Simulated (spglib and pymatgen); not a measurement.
**Ti5Si3: a form to analyse**

An unreduced description of a crystal follows.

```
CELL_PARAMETERS angstrom
      1.81539     5.42193     6.99496
      5.07004    -6.39943     3.86839
      6.43135    -1.48688     3.44760
ATOMIC_POSITIONS crystal
  Si 0.38163 0.12971 0.98320
  Si 0.98947 0.73755 0.15968
  Si 0.98947 0.23755 0.26752
  Si 0.77379 0.52187 0.98320
  Si 0.38163 0.62971 0.26752
  Si 0.77379 0.02187 0.09104
  Ti 0.71496 0.71304 0.12536
  Ti 0.63196 0.38004 0.87470
  Ti 0.04830 0.04638 0.12536
  Ti 0.13130 0.37938 0.37602
  Ti 0.38163 0.62971 0.62503
  Ti 0.71496 0.21304 0.62536
  Ti 0.38163 0.12971 0.62569
  Ti 0.13130 0.87938 0.62569
  Ti 0.63196 0.88004 0.62503
  Ti 0.04830 0.54638 0.62536
```

**Question.** What is the symmetry of this crystal? Give space group, standard cell and sites.

**Answer.** Hexagonal, point group 6/mmm, Pearson symbol hP16; the primitive cell holds 16 atoms. Sites, in one of the equivalent choices of origin:

Space group P6₃/mcm (No. 193); a = b = 7.447 Å, c = 5.115 Å, α = β = 90.00°, γ = 120.00°

| atom | site | symmetry | x | y | z |
|---|---|---|---|---|---|
| Ti | 4d | 3.2 | 0.3333 | 0.6667 | 0.0000 |
| Ti | 6g | m2m | 0.2503 | 0.2503 | 0.7500 |
| Si | 6g | m2m | 0.3922 | 0.3922 | 0.2500 |

Coordinates from mp-2108 of the Materials Project (computed, not measured). Analysis: spglib and pymatgen, 0.01 Å.
